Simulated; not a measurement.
NaF (rock salt, Fm-3m) at seven volumes, DFT-PBE with PAW potentials, scaled uniformly. One row is withheld.

| V (Å³/atom) | P (GPa) | gap on the k-mesh (eV) |
|---|---|---|
| 11.818 | 5.24 | 6.60 |
| 12.208 | 3.19 | 6.42 |
| 12.597 | 1.46 | 6.25 |
| 12.987 | 0.00 | 6.09 |
| 13.376 | -1.24 | 5.94 |
| 13.766 | ? | ? |
| 14.156 | -3.18 | 5.67 |

Question: Fit the shown pressures and predict the withheld one.

Answer: P = (3/2)B₀(x^(7/2) − x^(5/2))[1 + (3/4)(B′ − 4)(x − 1)] with x = (V₀/V)^(2/3). Least squares on the six rows gives V₀ = 12.986 Å³/atom, B₀ = 44.8 GPa, B′ = 4.55. At V = 13.766, x = 0.9619 and P = -2.29 GPa. The run itself gave -2.29 GPa.

Question: Do the same for the gap.

Answer: A parabola in y = ln(V/V₀) gives E_g = 6.09 + (-5.1)y + (3)y² eV; at y = 0.0583 that is 5.80 eV. The run gave 5.80 eV.

Symmetry was held in the PBE relaxation; phonons on a q-mesh show no instability.

Potentials: the later of the program's two PAW sets.
